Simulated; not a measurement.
In the unnamed program at the PBEsol level (PAW), InP in the hexagonal phase (P6_3mc; In on 2b, P on 2b, In on 2a, P on 2a) relaxes to a = 4.152 Å, c = 13.596 Å. In on 2b has 4 nearest neighbours from 2.54 Å (tetrahedral); P on 2b has 4 nearest neighbours from 2.54 Å (tetrahedral); In on 2a has 4 nearest neighbours from 2.54 Å (tetrahedral); P on 2a has 4 nearest neighbours from 2.54 Å (tetrahedral). Its formation energy from the elements is -0.21 eV/atom, with no fitted shifts.

The Kohn–Sham gap is 0.60 eV (direct). The valence maximum lies at Γ and the conduction minimum at Γ. The electron mass is 0.049 mₑ (isotropic).

Perturbation theory gives ε∞ = 11.2 (xx = yy), 11.2 (zz). Born charges are In +2.47 to +2.48, P -2.48 to -2.47 e.

The start of the workflow was typed in or built on a structure type; the Crystallography Open Database copy checked does not list it. It is not the phase usual at ambient conditions (space group No. 216). The PBEsol relaxation kept the symmetry of its start; whether a distortion lowers the energy is not shown. The references are the lowest solids computed at this level, not always the standard phases. Spin–orbit coupling is left out wherever it is not named.

Potentials: the later of the program's two PAW sets.
